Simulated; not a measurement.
A scan (energy against volume; even scaling of the relaxed cell, symmetry kept) gave these values. These are PBEsol (plane waves to 420 eV, PAW, scalar-relativistic) values and carry that method's errors.

* **Bulk modulus at fixed cell shape B₀ (third-order Birch-Murnaghan fit)**: 227 GPa
* **Pressure derivative B₀′ (fit)**: 4.9
* **Equilibrium volume of the fit**: 10.41 Å³/atom

Question: Of these crystals, all scanned alike, which one is it?
(A) hypothetical WTe₂ (rutile type, space group P4_2/mnm)
(B) ZnSnP₂ (chalcopyrite)
(C) PdCl₂ (space group Pnnm)
(D) Ni (hcp, Mg type)

Answer: D, Ni (hcp, Mg type). The others have, for the bulk modulus at fixed cell shape: PdCl2 16.5 GPa, WTe2 100 GPa, ZnSnP2 73.0 GPa

All were relaxed with their symmetry unable to fall. PdCl2 is run without spin polarisation and with no Hubbard U. Relaxed Ni ends ferromagnetic. Relaxed ZnSnP2 has the space group of a phase filed in the COD or a table of measured cells, and wasn't matched to it further. Spin-orbit coupling is left out. The relaxation of PdCl2 began in P2/m and ended in this group. This is one of several known forms of Ni; the measured ambient cells at hand have space group No. 225. WTe2 is run without spin polarisation. WTe2 was placed on the rutile prototype; in this space group it isn't among the measured cells at hand, so it is a hypothetical phase, unless it forms under other conditions; the measured ambient cells at hand have space group No. 31. The magnetic order is the one the run started from; other orders were not tried. (This holds for the magnetic or f-shell members.) With the shape held, the modulus is that of even scaling; a crystal free to change shape is softer.

(Under strain, the slope of the energy per volume gives the stress and its curvature an elastic modulus.)
